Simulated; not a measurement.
P:
```
CELL_PARAMETERS angstrom
      2.44238     0.00000     0.00000
      0.00000     2.44238     0.00000
      0.00000     0.00000     2.44238
ATOMIC_POSITIONS crystal
  P  0.00000 0.00000 0.00000
```

Relaxed with PBE. Special points in fractions of this cell's reciprocal vectors: Γ (0.000, 0.000, 0.000); X (0.000, 0.500, 0.000); M (0.500, 0.500, 0.000); R (0.500, 0.500, 0.500).

### Question
List the band energies nearest the Fermi level at these points for PBE (plane waves, PAW).

### Answer
In eV from the Fermi level; about four levels below and three above (degenerate sets whole), none deeper than 8.9 eV; … stands for higher levels left out; points with the same levels are listed once.

```csv
k,below,above
Γ,–,5.09 5.09 5.09
X,-8.59,7.90 7.90 9.29
M,-7.42 -5.20 -5.20,1.06 10.51 …
R,-2.11 -2.11 -2.11 -1.60,…
```

Space group Pm-3m (simple cubic). This is a known high-pressure phase of the composition, computed here at zero pressure and temperature. The cell was relaxed with PBE under the symmetry of its start; its stability against distortions is not shown here.

Potentials: the later of the program's two PAW sets.
